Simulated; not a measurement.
CdTe (zinc blende, F-43m), PBEsol (plane waves, PAW). The conduction-band minimum lies at Γ, with 1 equivalent valley. Second derivatives d²E/dk² of the lowest band at one valley (eV·Å²), along Cartesian directions:

| direction | d²E/dk² |
|---|---|
| [100] | 140.0 |
| [010] | 140.0 |
| [001] | 140.0 |
| [110] | 139.9 |
| [101] | 139.9 |
| [011] | 139.9 |

Find the principal effective masses, the density-of-states mass and the conductivity mass.

Off-diagonal terms follow from H_xy = H[110] − (H_xx + H_yy)/2, and m*/mₑ = 7.620 eV·Å² over each eigenvalue: 0.054, 0.054, 0.055. One valley's DOS mass (m₁m₂m₃)^(1/3) = 0.054, conductivity mass 3/(Σ 1/mᵢ) = 0.054 mₑ.

What effective density of states Nc follows at 300 K for parabolic valleys?

Nc = 2.509e19 × 1 × (0.054)^(3/2) ≈ 3.1e17 cm⁻³.

Symmetry was held in the PBEsol relaxation. Scalar-relativistic: spin–orbit coupling is off unless named, which matters more the heavier the elements.

Potentials: the earlier of the program's two PAW sets. The files were generated under PBE; for other functionals the program regenerates the frozen cores, and for LDA and PBEsol the local potential too.

Edges and masses are those of Kohn–Sham bands, whose gap is no quasiparticle gap.
